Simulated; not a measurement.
## CmNi in the NaTl-type structure

Level of theory: DFT, PBEsol, scalar-relativistic, collinear spin; plane waves to 420 eV with PAW datasets, Γ-centred 8×8×8 mesh, 0.05 eV Gaussian smearing. The datasets are the program's generated set soft_2.

```
Cm Ni
1.0
     0.00000    3.38105    3.38105
     3.38105    0.00000    3.38105
     3.38105    3.38105    0.00000
Cm Ni
2 2
Direct
  0.75000 0.75000 0.75000
  0.50000 0.50000 0.50000
  0.00000 0.00000 0.00000
  0.25000 0.25000 0.25000
```

This is a trial structure made by placing the elements on a prototype's sites, so it needn't be the stable form.

Magnetic state: ferromagnetic, site spin moments Cm 6.47 μB.

The pressure at this geometry is -10.6 GPa.

Question: Which orbitals carry the states at the Fermi level, and how many states are there?

Answer: Within 0.1 eV of it: Cm 6d 39 %, Ni 3d 27 %, Cm 5f 26 % (shares among the projected shells; no valence p shell of Cm is among them; no valence p shell of Ni is among them). The density of states at the Fermi level is about 4.9 states/eV per cell, averaged over 0.3 eV.

Density of states (tetrahedra, averaged over 0.4 eV; states/eV per cell of 4 atoms; energy in eV from the Fermi level; projections on Löwdin-orthogonalised atomic orbitals, summed over sites):

| E | total | Cm 5f up | Cm 5f down | Ni 3d up | Ni 3d down | Cm 6d up |
| --- | --- | --- | --- | --- | --- | --- |
| -6.45 | 0.0 | 0.0 | 0.0 | 0.0 | 0.0 | 0.0 |
| -6.05 | 0.1 | 0.0 | 0.0 | 0.0 | 0.0 | 0.0 |
| -5.65 | 0.2 | 0.0 | 0.0 | 0.0 | 0.0 | 0.0 |
| -5.25 | 0.3 | 0.0 | 0.0 | 0.0 | 0.0 | 0.0 |
| -4.85 | 0.4 | 0.0 | 0.0 | 0.0 | 0.0 | 0.0 |
| -4.45 | 0.5 | 0.0 | 0.0 | 0.0 | 0.0 | 0.0 |
| -4.05 | 0.7 | 0.0 | 0.0 | 0.0 | 0.0 | 0.1 |
| -3.65 | 1.7 | 0.2 | 0.0 | 0.1 | 0.0 | 0.6 |
| -3.25 | 3.2 | 0.5 | 0.0 | 0.2 | 0.1 | 0.8 |
| -2.85 | 15.6 | 12.0 | 0.0 | 1.0 | 0.3 | 0.9 |
| -2.45 | 11.3 | 8.3 | 0.0 | 1.1 | 0.4 | 0.6 |
| -2.05 | 14.3 | 9.8 | 0.0 | 0.9 | 1.6 | 0.5 |
| -1.65 | 12.7 | 1.8 | 0.3 | 2.8 | 5.8 | 0.8 |
| -1.25 | 12.1 | 1.0 | 0.2 | 5.8 | 4.0 | 0.5 |
| -0.85 | 15.1 | 0.5 | 0.3 | 6.4 | 6.2 | 0.6 |
| -0.45 | 8.2 | 0.2 | 0.3 | 3.3 | 2.9 | 0.4 |
| -0.05 | 5.2 | 0.1 | 1.0 | 0.7 | 0.7 | 0.8 |
| 0.35 | 2.8 | 0.1 | 1.0 | 0.3 | 0.1 | 0.7 |
| 0.75 | 9.1 | 0.0 | 7.1 | 0.2 | 0.4 | 0.5 |
| 1.15 | 7.7 | 0.0 | 6.2 | 0.1 | 0.5 | 0.2 |
| 1.55 | 13.6 | 0.0 | 10.9 | 0.3 | 0.5 | 0.8 |
| 1.95 | 8.5 | 0.1 | 4.5 | 0.6 | 0.2 | 2.1 |
| 2.35 | 2.8 | 0.0 | 0.8 | 0.2 | 0.1 | 1.1 |
| 2.75 | 3.7 | 0.0 | 0.4 | 0.2 | 0.2 | 1.3 |
| 3.15 | 4.5 | 0.0 | 0.5 | 0.1 | 0.3 | 1.2 |
| 3.55 | 2.8 | 0.0 | 0.3 | 0.1 | 0.2 | 0.6 |
| 3.95 | 2.4 | 0.0 | 0.1 | 0.1 | 0.1 | 0.7 |

Without a U the 5f levels of Cm lie too near the Fermi level, so their share of the states there, and what hangs on it, is overstated. No spin–orbit coupling, a notable omission for heavy elements. The run wasn't fully tested for a lower electronic state. The program found that the saved state from which it went on wasn't the lowest. Site moments are of spin, integrated over atomic spheres. No antiparallel order was tried.

Run time: the run behind this (4 atoms in its input, 2 SCF iterations) took 16 s (wall time) on 4 threads (processor not recorded). The program was a development build.
